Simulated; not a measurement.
NdSe:
```
NdSe
1.0
    0.00000     3.05356     3.05356
    3.05356     0.00000     3.05356
    3.05356     3.05356     0.00000
Nd Se
1 1
Direct
  0.00000   0.00000   0.00000
  0.50000   0.50000   0.50000
```
Starting moments (μB, in the order of the atoms Nd Se): 3.9 -0.1.

Relaxed with r²SCAN. Special points in fractions of this cell's reciprocal vectors: Γ (0.000, 0.000, 0.000); X (0.500, 0.000, 0.500); U (0.625, 0.250, 0.625); K (0.375, 0.375, 0.750); L (0.500, 0.500, 0.500); W (0.500, 0.250, 0.750).

Q: List the band energies nearest the Fermi level at these points for r²SCAN in a plane-wave PAW code.

A: In eV from the Fermi level; about four levels below and three above (degenerate sets whole), none deeper than 8.9 eV; points with the same levels are listed once.

| k | below | above |
|---|---|---|
| Γ ↑ | -3.07 -3.07 -0.58 -0.29 -0.29 | 0.42 0.57 0.57 0.57 |
| X ↑ | -1.30 -0.57 -0.50 -0.36 | 0.09 2.10 2.21 |
| U ↑ | -0.69 -0.57 -0.49 -0.17 | 0.51 2.02 2.19 |
| K ↑ | -0.62 -0.58 -0.50 -0.03 | 0.23 2.02 2.17 |
| L ↑ | -0.60 -0.58 -0.52 -0.06 | 1.78 2.08 2.16 |
| W ↑ | -0.64 -0.56 -0.48 -0.11 | 1.19 1.50 2.14 |
| Γ ↓ | -2.95 -2.95 -2.95 | 1.15 1.17 1.17 |
| X ↓ | -4.11 -3.31 -3.30 -0.77 | 3.19 3.29 3.30 |
| U ↓ | -4.38 -4.05 -3.82 | 0.58 2.98 3.21 |
| K ↓ | -4.37 -4.05 -3.82 | 0.56 2.98 3.22 |
| L ↓ | -5.61 -4.31 -4.31 | 2.34 3.09 3.19 |
| W ↓ | -4.45 -3.93 -3.93 | 1.65 1.70 3.23 |

Space group Fm-3m (rock salt). The workflow started from an entry of the Crystallography Open Database (COD). Its standing as an ambient phase is unchecked. The cell keeps a stress of up to 0.2 GPa. Symmetry was held in the r²SCAN relaxation; its stability against distortions is not shown here. The final state is ferromagnetic, the only order run, not a proven ground state. The cell computed holds one magnetic atom, so no antiferromagnetic order was within reach. The volume moved by 17 % from the start of the relaxation. The 4f shell is in the valence, and the state reached may lie above the lowest one. Other orbital occupations within this spin state were not tried. No Hubbard U is applied. The run puts about 3.7 electrons in the Nd 4f shell and 4f bands at the Fermi level, close to divalent Nd, and its cell is larger than the starting one. Real NdSe is a metal of trivalent Nd (4f³), so the levels near the Fermi level show this r²SCAN state, not the measured electronic structure. Point labels and valley counts follow the cell and symmetry of the run, lower than the named group. Spin–orbit coupling is left out wherever it is not named.

Potentials: the later of the program's two PAW sets.
